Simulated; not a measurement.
GaN (zinc blende, F-43m) at seven volumes, HSE06 (plane waves, PAW), scaled uniformly. One row is withheld.

```json
[
 {"V (Å³/atom)": "10.352", "P (GPa)": "22.81", "gap on the k-mesh (eV)": "3.69"},
 {"V (Å³/atom)": "10.693", "P (GPa)": "?", "gap on the k-mesh (eV)": "?"},
 {"V (Å³/atom)": "11.034", "P (GPa)": "6.43", "gap on the k-mesh (eV)": "3.22"},
 {"V (Å³/atom)": "11.376", "P (GPa)": "-0.02", "gap on the k-mesh (eV)": "3.00"},
 {"V (Å³/atom)": "11.717", "P (GPa)": "-5.53", "gap on the k-mesh (eV)": "2.78"},
 {"V (Å³/atom)": "12.058", "P (GPa)": "-10.24", "gap on the k-mesh (eV)": "2.57"},
 {"V (Å³/atom)": "12.399", "P (GPa)": "-14.24", "gap on the k-mesh (eV)": "2.36"}
]
```

**Question.** Fit the shown pressures and predict the withheld one.

**Answer.** P = (3/2)B₀(x^(7/2) − x^(5/2))[1 + (3/4)(B′ − 4)(x − 1)] with x = (V₀/V)^(2/3). Least squares on the six rows gives V₀ = 11.374 Å³/atom, B₀ = 198 GPa, B′ = 4.24. At V = 10.693, x = 1.0420 and P = 13.94 GPa. The run itself gave 13.97 GPa.

**Question.** Do the same for the gap.

**Answer.** A parabola in y = ln(V/V₀) gives E_g = 3.00 + (-7.4)y + (0)y² eV; at y = -0.0617 that is 3.45 eV. The run gave 3.46 eV.

The HSE06 relaxation kept the symmetry of its start. Spin–orbit coupling is left out wherever it is not named.

Potentials: the later of the program's two PAW sets.
